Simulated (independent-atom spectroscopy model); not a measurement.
Angle-resolved photoemission from 0.68 nm La₂O₃ on GaN

Simulated: angle-resolved photoelectron peak ratio of a uniform film on a substrate, with effective attenuation lengths from TPP-2M inelastic mean free paths (nominal band gaps) corrected for elastic scattering by the single-scattering albedo, Dirac-Hartree-Slater cross sections, magic-angle geometry in the dipole approximation. Angles are from the surface normal. Film La₂O₃ (6.06 g/cm³) on GaN (6.15 g/cm³), photon energy 1253.6 eV, peaks La 3d5/2 (film) and Ga 3p3/2 (substrate).

Attenuation lengths: 0.815 nm for the film peak in the film, 1.79 nm for the substrate peak in the film and 1.76 nm in the substrate.

The ratio is R = R∞·[1 − exp(−d/(L_f cos θ))]/exp(−d/(L_s cos θ)), with L_f and L_s the first two lengths and R∞ = 3.196 the ratio of the bulk signals, which holds the third.

```csv
emission angle (°),film/substrate ratio
0,2.64
10,2.68
20,2.81
30,3.06
40,3.48
45,3.78
50,4.19
55,4.74
```
